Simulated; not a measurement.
Input:

Nb2C:
```
Nb2C
1.0
    3.13764     0.00000     0.00000
   -1.56882     2.71727     0.00000
    0.00000     0.00000     4.98827
Nb C
2 1
Cartesian
  1.56882   0.90576   3.74302
  0.00000   1.81152   1.24525
  0.00000   0.00000   0.00000
```

This is the PBE-relaxed structure. Tensor components refer to the Cartesian frame of this cell.

### Question
All from DFT-PBE with PAW potentials, unless another level is named. Predict the highest zone-centre frequency.

### Answer
610 cm⁻¹.

### Question
Next, the Debye temperature from the elastic constants?

### Answer
438 K.

### Question
And the elastic constants (relaxed ions, GPa)?

### Answer
C11 = 404, C12 = 140, C13 = 119, C14 = -48.0, C33 = 406, C44 = 49.3.

Space group P-3m1. The first step of the workflow began from a Materials Project structure, measured or hypothetical; the Crystallography Open Database copy checked does not list it. Its standing as an ambient phase is unchecked. Symmetry was held in the PBE relaxation; of distortions, only those at the zone centre were tested. The run is not spin-polarised. As this level gives no gap, shear constants depend on the k-mesh and smearing (Fermi–Dirac, 0.1 eV here). As this level gives no gap, phonon frequencies hold no LO–TO term and depend on the k-mesh and smearing (Fermi–Dirac, 0.1 eV here).

Potentials: the later of the program's two PAW sets.
